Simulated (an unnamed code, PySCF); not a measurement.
## CdI+ (SMILES [Cd+][I]): values from several kinds of calculation

```csv
quantity,value,level,conditions
highest occupied level,-14.89 eV,"HF/def2-TZVPD, PySCF",[1]
highest occupied level,-13.90 eV,"M06-2X/def2-TZVPD, PySCF",[2]
highest occupied level,-11.90 eV,"PBE/def2-TZVPD, PySCF",[1]
highest occupied level,-11.86 eV,"PBE/def2-TZVPD, PySCF",[2]
highest occupied level,-12.87 eV,"PBE0/def2-TZVPD, PySCF",[1]
mean static polarisability,56.2 bohr³,"HF/def2-TZVPD, PySCF",[1]
mean static polarisability,58.6 bohr³,"M06-2X/def2-TZVPD, PySCF",[2]
mean static polarisability,58.8 bohr³,"PBE/def2-TZVPD, PySCF",[2]
mean static polarisability,57.9 bohr³,"PBE/def2-TZVPD, PySCF",[1]
mean static polarisability,57.3 bohr³,"PBE0/def2-TZVPD, PySCF",[1]
orbital gap,7.82 eV,"HF/def2-TZVPD, PySCF",[1]
orbital gap,4.47 eV,"M06-2X/def2-TZVPD, PySCF",[2]
orbital gap,0.90 eV,"PBE/def2-TZVPD, PySCF",[2]
orbital gap,0.98 eV,"PBE/def2-TZVPD, PySCF",[1]
orbital gap,2.78 eV,"PBE0/def2-TZVPD, PySCF",[1]
vertical electron affinity (to the doublet; negative means unbound),8.17 eV,"CCSD(T)/CBS(def2-TZVPPD,def2-QZVPPD), the unnamed code",[3]
vertical ionisation energy (to the doublet),15.08 eV,"CCSD(T)/CBS(def2-TZVPPD,def2-QZVPPD), the unnamed code",[3]
```

[1] gas phase, geometry r2SCAN-D4/def2-TZVP. [2] gas phase, geometry B3LYP-D3(BJ)/def2-TZVP. [3] geometry B3LYP-D3(BJ)/def2-TZVP (unnamed code). Frozen core, no spin-orbit coupling.

Levels differ between rows, so values are not all on one footing.
